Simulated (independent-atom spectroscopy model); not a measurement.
Simulated for a thin specimen: atoms × partial cross section (first Born approximation, Dirac-Hartree-Slater continuum), single scattering, no white lines or giant resonances. Listed are K, p, d and f edges from 35 to 3200 eV; where a pair is split by more than 0.35 of the window only the lower edge is given, and overlap of windows is ignored. Conditions: 80 keV beam, collection semi-angle 50 mrad, window 100 eV.

**Question.** Every element of the compound shows at least one peak. Which elements are present, and in what ratio?

```tsv
edge (eV)	relative intensity
96	100.0
196	33.6
359	5.8
528	37.6
766	3.0
1589	1.6
2024	0.32
```

In this model the signal per atom, relative to the largest, is 1.00 for the peak at 96, 0.336 for the peak at 196.

**Answer.** LuSb. Assignments: 96 Sb N2,3, 196 Lu N4,5, 359 Lu N3, 528 Sb M4,5, 766 Sb M3, 1589 Lu M5, 2024 Lu M3. Intensity over signal per atom gives Sb 100.0/1.00 ≈ 100, Lu 33.6/0.336 ≈ 100, in the ratio 1 : 1.
